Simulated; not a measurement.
An input:

Input:
```yaml
crystal:
  lattice:
    - [1.7575614725, -6.6722397556, 0.0]
    - [1.7575614725, 6.6722397556, 0.0]
    - [0.0, 0.0, 3.5570024624]
  atoms:
    - { symbol: Ti, position: [0.8975545009, 0.1024454991, 0.75] }
    - { symbol: Ti, position: [0.1024454991, 0.8975545009, 0.25] }
    - { symbol: Si, position: [0.5600659865, 0.4399340135, 0.75] }
    - { symbol: Si, position: [0.4399340135, 0.5600659865, 0.25] }
    - { symbol: Si, position: [0.2496358963, 0.7503641037, 0.75] }
    - { symbol: Si, position: [0.7503641037, 0.2496358963, 0.25] }
kpoints:
  mp_grid: { grid: [12, 12, 12] }
  band_path:
    path:
      - [[0.0, 0.0, 0.0], [-0.5, 0.5, 0.0], [-0.267346736, 0.732653264, 0.0]]  # Γ-Y-C_0
      - [[0.267346736, 0.267346736, 0.0], [0.0, 0.0, 0.0], [0.0, 0.0, 0.5], [0.267346736, 0.267346736, 0.5]]  # Σ_0-Γ-Z-A_0
      - [[-0.267346736, 0.732653264, 0.5], [-0.5, 0.5, 0.5], [-0.5, 0.5, 0.0]]  # E_0-T-Y
      - [[0.0, 0.0, 0.0], [0.0, 0.5, 0.0], [0.0, 0.5, 0.5], [0.0, 0.0, 0.5], [-0.5, 0.5, 0.5]]  # Γ-S-R-Z-T
    npoints: 10
basis: { xc_grid: 2 }
hamiltonian:
  xc: pbesol
  pseudopotentials: { paw: { folder: ./paw }, kind: paw }
scf:
  n_extra_bands: 12
  convergence: { dr2_threshold: 0.0000000001 }
  occupations: { method: gaussian, width: 0.05 }
checkpoint: { write: metal.run }
output:
  forces: true
  stress: true
  eigenvalues: true
  cutoff_correction: 700 eV
  dos:
    e_range: [-15.0, 12.0]
    de: 0.05
    nscf_kmesh: { grid: [18, 18, 17] }
    projected: { site_lists: { cell: [Si, Ti] } }
```

**Question.** How many symmetry operations and irreducible k-points will the run report?

**Answer.** 8 operations, 301 of 1728 k-points.

**Question.** With a cutoff of 420 eV, how many plane waves at Γ?

**Answer.** 1625.

It took around 2.7 core-minutes (rough) on shared server cores.

Space group Cmcm. The PBEsol relaxation kept the symmetry of its start; of distortions, only those at the zone centre were tested. No spin polarisation was allowed.

Potentials: the earlier of the program's two PAW sets. The files were generated under PBE; for other functionals the program regenerates the frozen cores, and for LDA and PBEsol the local potential too.

The program is a plane-wave DFT code.
